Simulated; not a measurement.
Given:

TiOs:
```
CELL_PARAMETERS angstrom
      3.09422     0.00000     0.00000
      0.00000     3.09422     0.00000
      0.00000     0.00000     3.09422
ATOMIC_POSITIONS crystal
  Os 0.00000 0.00000 0.00000
  Ti 0.50000 0.50000 0.50000
```

This is the PBE-relaxed structure.

Question: All from PBE in a plane-wave PAW code, unless another level is named. Estimate the density of states at the Fermi level.

Answer: 0.19 states/eV per atom (mean over ±0.08 eV).

Question: And the formation energy from the elements (no fitted shifts)?

Answer: -0.70 eV/atom.

Space group Pm-3m (CsCl type). The workflow started from an entry of the Crystallography Open Database (COD). Whether it is the stable phase at ambient conditions was not checked. The cell was relaxed with PBE under the symmetry of its start; its stability against distortions is not shown here. No spin polarisation was allowed. The references are the lowest solids computed at this level, not always the standard phases. Spin–orbit coupling is left out wherever it is not named.

Potentials: the later of the program's two PAW sets.
